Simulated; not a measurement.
A starting guess for Cl:

```xyz
1
Lattice="-1.7463 1.7463 1.7463 1.7463 -1.7463 1.7463 1.7463 1.7463 -1.7463" Properties=species:S:1:pos:R:3 pbc="T T T"
Cl     0.0000     0.0000     0.0000
```

Task: What pressure does DFT-PBE with PAW potentials find here?

Result: 0.2 GPa.

Task: Cell and atoms are relaxed under the start's symmetry. What changes?

Result: The volume grows by 0.7 % and the energy changes by 0 meV/atom; space group Im-3m. Structure at the end of this first relaxation, on a coarse k-mesh:
```xyz
1
Lattice="-1.7502 1.7502 1.7502 1.7502 -1.7502 1.7502 1.7502 1.7502 -1.7502" Properties=species:S:1:pos:R:3 pbc="T T T"
Cl     0.0000     0.0000     0.0000
```

A made-up cell: these elements were put on the sites of a structure type; neither database checked (COD, Materials Project) lists it. It is not the usual solid phase (space group No. 64). The PBE relaxation kept the symmetry of its start; whether a distortion lowers the energy is not shown. The substance is a gas or liquid at ambient conditions.

Potentials: the later of the program's two PAW sets.
